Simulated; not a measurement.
In2OS2:
```yaml
crystal:
  lattice:
    - [3.64685, 0.00000, 0.00000]
    - [-1.82342, 3.15826, 0.00000]
    - [0.00000, 0.00000, 38.00000]
  atoms:
    - { symbol: O, position: [0.33333, 0.66667, 0.42141] }
    - { symbol: In, position: [0.66667, 0.33333, 0.43561] }
    - { symbol: S, position: [0.66667, 0.33333, 0.49948] }
    - { symbol: In, position: [0.00000, 0.00000, 0.54278] }
    - { symbol: S, position: [0.33333, 0.66667, 0.57859] }
```
The layer is periodic in x and y and isolated along z.

Relaxed with r²SCAN+D4. Special points in fractions of this cell's reciprocal vectors: Γ (0.000, 0.000, 0.000); M (0.500, 0.000, 0.000); K (0.333, 0.333, 0.000).

**Question.** List the band energies nearest the Fermi level at these points for DFT-r²SCAN+D4 with PAW potentials.

**Answer.** In eV from the Fermi level; four levels below and the lowest one or two above (degenerate sets whole), none deeper than 8.9 eV; … stands for higher levels left out; points with the same levels are listed once.

```tsv
k	below	above
Γ	-2.14 -0.52 -0.52 -0.46	0.06 0.06 …
M	-2.70 -1.93 -1.08 -0.36	2.00 …
K	-2.99 -2.99 -1.79 -0.83	3.18 …
```

Space group P3m1 (polar In2Se3 (zinc-blende-like, planes O-In-S-In-S)-type). The layer was typed in or built on a layer type; whether it exists free-standing was not checked. The cell was relaxed with r²SCAN+D4 under the symmetry of its start; its stability against distortions is not shown here. Scalar-relativistic: spin–orbit coupling is off unless named, which matters more the heavier the elements.

Potentials: the later of the program's two PAW sets.
